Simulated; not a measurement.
**VSe₂ and its competing phases**

Theory: DFT PBE, scalar-relativistic, plane waves, PAW. All cells share a 420 eV cutoff and Γ-centred k meshes spaced at most about 0.3 Å⁻¹ (about 0.25 or finer for metals, 2π included). Spin is collinear.

The zero of energy is the elements' standard structures at the same level; no fitted shifts are applied.

These are static total energies at zero pressure. Weakly bound directions are ill-defined at this level, which has no dispersion term (P-3m1), and this can change margins and order among such cells. No Hubbard U is applied to the 3d shell of V. The reference form of Se is held partly by dispersion forces, which this level lacks. Another magnetic order may lie lower.

The competitors are the elements and 6 reference phases of this chemical system (from databases or known types: V2Se9, V3Se4, V5Se4, V5Se8, VSe, VSe2), relaxed at the same level; other known phases may be missing.

The candidate was reached from: random cell.

```cif
data_structure
_symmetry_space_group_name_H-M 'Fd-3m:1'
_symmetry_Int_Tables_number 227
_cell_length_a 10.6158
_cell_length_b 10.6158
_cell_length_c 10.6158
_cell_angle_alpha 90.000
_cell_angle_beta 90.000
_cell_angle_gamma 90.000
_cell_volume 1196.35
loop_
_atom_site_label
_atom_site_type_symbol
_atom_site_symmetry_multiplicity
_atom_site_Wyckoff_symbol
_atom_site_fract_x
_atom_site_fract_y
_atom_site_fract_z
_atom_site_occupancy
V1 V 8 b 0.25000 0.75000 0.25000 1
Se1 Se 16 d 0.37500 0.87500 0.12500 1
```

Question: Where does it stand against these competitors?

Answer: Not the lowest form: another structure of the same formula lies lower. Its formation energy is -0.326 eV/atom. The lowest competing phase at this composition is this:

```tsv
phase	space group	source	share of atoms	ΔE_f (eV/atom)
VSe2	P-3m1 (No. 164)	Materials Project	1.0000	-0.700
```

The candidate lies 0.37 eV/atom above this phase. The candidate matches no cell in the subsets of the Crystallography Open Database and the Materials Project at hand. A phase this far over the hull is unlikely to be made. It has the beta-cristobalite type. It carries parallel moments up to 1.1 μB, small opposite ones on other atoms.
